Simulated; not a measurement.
**Ra₂Si in the antifluorite structure**

Method: PBEsol, scalar-relativistic; no spin polarisation; PAW, 600 eV, Γ-centred 8×8×8 mesh, 0.05 eV Gaussian smearing; PAW files: the program's generated set soft_2.

```
Ra Si
1.0
     0.00000    4.01684    4.01684
     4.01684    0.00000    4.01684
     4.01684    4.01684    0.00000
Ra Si
2 1
Direct
  0.25000 0.25000 0.25000
  0.75000 0.75000 0.75000
  0.00000 0.00000 0.00000
```

This is a trial structure made by placing the elements on a prototype's sites, so it needn't be the stable form.

The cell has space group Fm-3m (read at 0.01 Å). In it the stress is 0.00, 0.00, 0.00, 0.00, 0.00, 0.00 GPa and the largest force component 0.000 eV/Å. Each change below starts from this cell, without further relaxation. Stress is in GPa, positive in compression, in the order xx, yy, zz, yz, xz, xy; energies are counted from the cell above and are free energies with the smearing's entropy, which match forces and stress in a metal.

Question: What happens when atom 2 (Ra) is moved by 0.05 Å along y?

Answer: The energy changes by 2.9 meV per cell, and the force on it along the shift is -0.115 eV/Å (−F/u = 2.31 eV/Å²). Stress: 0.00, 0.01, 0.00, 0.00, 0.13, 0.00.
| atom | Fx (eV/Å) | Fy | Fz |
| --- | --- | --- | --- |
| Ra1 | 0.000 | 0.046 | 0.000 |
| Ra2 | 0.000 | -0.115 | 0.000 |
| Si3 | 0.000 | 0.070 | 0.000 |
In a harmonic crystal the energy would rise by −½F·u = ½ × 2.31 × 0.05² eV = 2.9 meV, which matches.

Question: What stress follows from an engineering strain of 3 % in xx, atoms carried along?

Answer: -1.43, -0.20, -0.20, 0.00, 0.00, 0.00 GPa; the energy changes by 17.6 meV per cell.
The change of the stress over the strain gives a clamped-atom stiffness of about 47 GPa for this component, a secant value that lies under the elastic constant in tension and over it in compression, by several per cent for each per cent of strain.
In a harmonic crystal the energy would rise by V(½Cε² − σ₀ε), with σ₀ the stress of the unstrained cell, = 17.4 meV, which matches.

No spin–orbit coupling, a notable omission for heavy elements.

Run times: 3 timed runs behind this (PBEsol single point; inputs of 3 atoms) took 12 to 24 s of wall time each, on 4 threads (processor not recorded). The program was a development build.
